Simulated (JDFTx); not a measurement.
System: Hg(1 0 -1 1) (P6/mmm bulk; lattice of mp-10861, not re-optimised at this level), 1x1 cell of 11 atoms in 11 planes, area 31.19 Å² a face, 9.9 Å between the outermost planes in a cell 25.7 Å high; k mesh 4×4×1, Fermi width 0.01 Ha, no spin polarisation. Mercury is a liquid at ambient conditions; this is a crystal of it.

Profiles through the double layer of this slab, charged, in linear PCM (GLSSA13), water, 1 M KF; PBE, GBRV ultrasoft potentials, plane waves to 20/100 Ha, a modified build of JDFTx. z is the height above the outermost atoms, φ the plane-averaged electrostatic potential energy of an electron (zero in the bulk liquid), ρ_b the bound charge of solvent and ions, s the cavity shape function (0 in the solid, 1 in the liquid).

```tsv
z (Å)	n (e/Å³)	s	φ (eV)	ρ_b (10⁻³ e/Å³)
1.02	0.0442	0.35	-0.363	0.26
1.48	0.0118	0.50	-0.134	0.21
1.93	0.0033	0.67	-0.006	0.45
2.39	0.0010	0.86	0.006	0.77
2.85	0.0003	0.99	0.006	0.34
3.31	0.0001	1.00	0.005	0.11
3.77	0.0000	1.00	0.004	0.04
4.23	0.0000	1.00	0.004	0.01
4.69	0.0000	1.00	0.003	0.01
5.15	0.0000	1.00	0.003	0.00
5.61	0.0000	1.00	0.002	0.00
6.07	0.0000	1.00	0.002	0.00
6.52	0.0000	1.00	0.002	0.00
6.98	0.0000	1.00	0.001	0.00
7.44	0.0000	1.00	0.001	0.00
```

Q: Is the electrode positively or negatively charged, and roughly by how much?

A: Negatively: σ = -2.1 μC/cm² per face. The liquid's bound charge is of the opposite sign overall, and far from the surface φ decays with the screening length (3.0 Å).
